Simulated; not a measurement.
Se:
```
CELL_PARAMETERS angstrom
      3.75038     0.00000     0.00000
     -1.87519     3.24792     0.00000
      0.00000     0.00000    33.00000
ATOMIC_POSITIONS crystal
  Se 0.66667 0.33333 0.45255
  Se 0.00000 0.00000 0.50000
  Se 0.33333 0.66667 0.54745
```
The layer is periodic in x and y and isolated along z.

Relaxed with PBE. Special points in fractions of this cell's reciprocal vectors: Γ (0.000, 0.000, 0.000); M (0.500, 0.000, 0.000); K (0.333, 0.333, 0.000).

### Question
List the band energies nearest the valence-band maximum at these points for plane-wave PAW PBE.

### Answer
In eV from the valence-band maximum; about four levels below and three above (degenerate sets whole), none deeper than 8.9 eV; points with the same levels are listed once.

| k | below | above |
|---|---|---|
| Γ | -2.48 -1.10 -0.43 -0.43 | 0.70 1.67 1.67 |
| M | -3.85 -1.79 -1.05 -0.71 | 1.65 2.60 2.99 |
| K | -5.02 -1.32 -1.32 -0.57 | 2.53 2.53 2.95 |

Space group P-3m1 (α-tellurene (1T)-type). The layer was typed in or built on a layer type; whether it exists free-standing was not checked. The PBE relaxation kept the symmetry of its start; its stability against distortions is not shown here. Scalar-relativistic: spin–orbit coupling is off unless named, which matters more the heavier the elements.

Potentials: the later of the program's two PAW sets.
